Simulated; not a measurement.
An input:

Input:
```yaml
crystal:
  lattice:
    - [-2.795, 2.795, 2.795]
    - [2.795, -2.795, 2.795]
    - [2.795, 2.795, -2.795]
  atoms:
    - { symbol: Rb, position: [0.0, 0.0, 0.0] }
kpoints:
  mp_grid: { grid: [8, 8, 8] }
hamiltonian:
  xc: r2scan
  dispersion: d4
  pseudopotentials: { paw: { folder: ./paw }, kind: paw }
scf:
  occupations: { method: gaussian, width: 0.1 }
relax:
  f_tol: 0.02
  max_steps: 150
  cell: {}
output: { eigenvalues: true }
```

Task: How many symmetry operations and irreducible k-points will the run report?

Result: 48 operations, 29 of 512 k-points.

Task: With a cutoff of 500 eV, how many plane waves at Γ?

Result: 2171.

It took about 20 core-seconds (a rough figure) on shared server cores.

Space group Im-3m (bcc (W type)). The cell was relaxed with r²SCAN+D4 under the symmetry of its start. The pairwise dispersion correction was not fitted to metals.

Potentials: the earlier of the program's two PAW sets. The files were generated under PBE; for other functionals the program regenerates the frozen cores, and for LDA and PBEsol the local potential too.

The program is a plane-wave DFT code.
